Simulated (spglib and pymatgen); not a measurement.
**K$_{2}$S in Fm-3m**

Space group Fm-3m (No. 225); a = b = c = 7.414 Å, α = β = γ = 90.00°

```json
[
 {"atom": "K", "site": "8c", "symmetry": "-43m", "x": "0.2500", "y": "0.2500", "z": "0.2500"},
 {"atom": "S", "site": "4a", "symmetry": "m-3m", "x": "0.0000", "y": "0.0000", "z": "0.0000"}
]
```

Task: Expand the sites to the full conventional cell.

Result: 12 atoms, in fractional coordinates:

```csv
atom,x,y,z
K,0.2500,0.2500,0.2500
K,0.2500,0.2500,0.7500
K,0.2500,0.7500,0.2500
K,0.2500,0.7500,0.7500
K,0.7500,0.2500,0.2500
K,0.7500,0.2500,0.7500
K,0.7500,0.7500,0.2500
K,0.7500,0.7500,0.7500
S,0.0000,0.0000,0.0000
S,0.0000,0.5000,0.5000
S,0.5000,0.0000,0.5000
S,0.5000,0.5000,0.0000
```

Structure: Materials Project mp-1022, relaxed with DFT. Analysis: spglib and pymatgen, 0.01 Å.
